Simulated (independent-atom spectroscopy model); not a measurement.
# RbCu₄S₃: X-ray fluorescence

Material: RbCu₄S₃, density 5.075 g/cm³ (from a DFT-relaxed cell). Calculated with the Sherman equation for a thick sample under monochromatic light: primary fluorescence only, ideal detector. Only a fixed set of main lines is modelled (Kα, Kβ; from Sc Lℓ, Lη, Lα, Lβ1-4,6,15, Lγ1-3; from Gd Mα and Mβ, which are rough), and Siegbahn partners within 80 eV are merged at their weighted mean. Lines under 1 keV or 0.3 % are left out.

Conditions: 12 keV photons, incidence 60°, take-off 40° from the surface.

```
energy (keV)  assignment  relative intensity  depth (μm)
       8.041    Cu Kα1,2               100.0         9.1
       8.905    Cu Kβ1,3                15.3          10
```

The depth is the 1/e sampling depth of each line in this geometry.

No peak is listed for Rb, S: its lines are not excited, lie outside the range or fall under the cut.
